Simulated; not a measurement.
Screening candidate structures of TbPb3

Level of theory: DFT PBE, scalar-relativistic, plane waves, PAW, and for the lanthanide a 4f-in-core norm-conserving potential. The screen uses 690 eV, coarse Γ-centred meshes (up to 0.6 Å⁻¹ on the start cell), Gaussian smearing of 0.2 eV, tolerances of 0.08 eV/Å and 0.8 GPa and 16 steps at most, with the symmetry of each start kept. No spin polarisation. Energies are free energies per atom, good to about 0.1 eV/atom between metallic cells, end volumes are rough, and groups of ends are read at 0.1 Å.

The candidates are structure types from databases with the species swapped and random cells on Wyckoff sites, with guessed sizes.

| # | made from | sites | V start (Å³/atom) |
| --- | --- | --- | --- |
| 1 | Pr3Y cell (I4/mmm) | Tb 2a; Pb 4d, 2b | 37.4 |
| 2 | YCd3 cell (Fm-3m) | Tb 4a; Pb 8c, 4b | 31.7 |
| 3 | random sites (I-4m2) | Tb 2d; Pb 4e, 2b | 36.1 |
| 4 | random sites (Pm-3m) | Tb 1b; Pb 3c | 32.4 |
| 5 | random sites (Cmmm) | Tb 2c; Pb 4l, 2d | 31.4 |
| 6 | random sites (Im-3m) | Tb 2a; Pb 6b | 31.9 |
| 7 | random sites (P6/mmm) | Tb 1b; Pb 3f | 30.8 |
| 8 | Na3Ca cell (P6_3/mmc) | Tb 2d; Pb 6h | 39.7 |
| 9 | random sites (C2/m) | Tb 2d; Pb 2c, 4f | 29.6 |
| 10 | random sites (P4_2/mcm) | Tb 2a; Pb 2c, 4i | 32.4 |
| 11 | random sites (Cmmm) | Tb 2c; Pb 2b, 4j | 31.3 |
| 12 | random sites (P2/m) | Tb 1d; Pb 2i, 1h | 29.0 |
| 13 | random sites (I4/mmm) | Tb 2b; Pb 2a, 4d | 35.7 |
| 14 | ZrMo3 cell (Pm-3n) | Tb 2a; Pb 6c | 25.3 |
| 15 | random sites (P4mm) | Tb 1b; Pb 1a, 1a, 1b | 31.7 |
| 16 | SrHg3 cell (P6_3/mmc) | Tb 2c; Pb 6h | 29.2 |
| 17 | random sites (P-6m2) | Tb 1b; Pb 3k | 29.2 |
| 18 | random sites (Amm2) | Tb 2b; Pb 4d, 2a | 30.1 |
| 19 | random sites (P-6) | Tb 1a; Pb 3j | 34.5 |
| 20 | random sites (P-6m2) | Tb 1e; Pb 2g, 1c | 34.6 |
| 21 | random sites (P4mm) | Tb 1b; Pb 1a, 2c | 33.2 |
| 22 | LuPt3 cell (Pm-3m) | Tb 1a; Pb 3c | 27.1 |
| 23 | random sites (P4/mmm) | Tb 1b; Pb 2f, 1c | 35.2 |
| 24 | random sites (Fm-3m) | Tb 4b; Pb 8c, 4a | 31.7 |
| 25 | SrPb3 cell (P4/mmm) | Tb 1a; Pb 1c, 2e | 29.8 |
| 26 | random sites (P4mm) | Tb 1b; Pb 1a, 1a, 1a | 31.9 |

Problem. Which candidates end lowest after the short relaxation, and how do the others rank?

Solution. The lowest end has space group P6_3/mmc (No. 194) and 29.5 Å³/atom; candidates 8 and 16 both fall into it. The lowest start before relaxing, candidate 25, ends close behind. 4 other ends lie within 0.1 eV/atom of it, so the top isn't resolved yet.

| # | E start (eV/atom) | E end (eV/atom) | end group | V end (Å³/atom) | finished | same end as |
| --- | --- | --- | --- | --- | --- | --- |
| 8 | 0.37 | 0.00 | P6_3/mmc | 29.5 | yes | - |
| 16 | 0.16 | 0.00 | P6_3/mmc | 29.5 | yes | 8 |
| 21 | 0.72 | 0.02 | P4/mmm | 29.2 | yes | - |
| 25 | 0.03 | 0.03 | Pm-3m | 29.8 | yes | - |
| 22 | 0.07 | 0.04 | Pm-3m | 29.7 | yes | 25 |
| 1 | 0.28 | 0.05 | I4/mmm | 29.6 | yes | - |
| 15 | 0.60 | 0.09 | P4/mmm | 29.8 | yes | - |
| 7 | 0.34 | 0.15 | P6/mmm | 30.8 | yes | - |
| 2 | 0.18 | 0.18 | Fm-3m | 30.7 | yes | - |
| 24 | 0.18 | 0.18 | Fm-3m | 30.7 | yes | 2 |
| 13 | 0.27 | 0.18 | Fm-3m | 31.1 | yes | 2 |
| 26 | 1.65 | 0.18 | P4/mmm | 32.4 | yes | - |
| 9 | 2.76 | 0.19 | C2/m | 30.8 | stopped early | - |
| 14 | 0.37 | 0.19 | Pm-3n | 30.4 | yes | - |
| 23 | 0.60 | 0.26 | P4/mmm | 31.8 | yes | - |
| 12 | 3.23 | 0.29 | P2/m | 31.9 | yes | - |
| 19 | 2.74 | 0.33 | P6/mmm | 33.0 | yes | - |
| 17 | 4.07 | 0.33 | P6/mmm | 32.6 | yes | 19 |
| 6 | 0.38 | 0.36 | Im-3m | 34.1 | yes | - |
| 18 | 1.79 | 0.48 | Amm2 | 36.9 | yes | - |
| 20 | 0.62 | 0.51 | P-6m2 | 39.8 | yes | - |
| 11 | 1.51 | 0.57 | Cmmm | 42.2 | yes | - |
| 5 | 2.15 | 0.60 | P4/mmm | 41.7 | yes | - |
| 3 | 1.78 | 0.63 | I-4m2 | 40.7 | yes | - |
| 4 | 2.16 | 0.88 | Pm-3m | 54.7 | yes | - |
| 10 | 3.34 | 1.15 | P4_2/mcm | 53.1 | yes | - |

Energies count from the lowest end; groups are read at 0.1 Å. Cells stopped early, at the step cap or the time limit, are upper bounds. Ends are matched loosely, so a merged end can be a slightly distorted copy, and ends listed apart can be strained forms of one structure.

Spin–orbit coupling, which can matter for Pb, is left out. The runs shown took about 43 CPU minutes on Intel(R) Xeon(R) Platinum 8259CL CPU @ 2.50GHz (Skylake/Cascade Lake), a shared host. Some candidate types were left out of the draw beforehand, so a known form may be missing.

The lanthanide is trivalent by construction, without f bands, f moments or other valences.
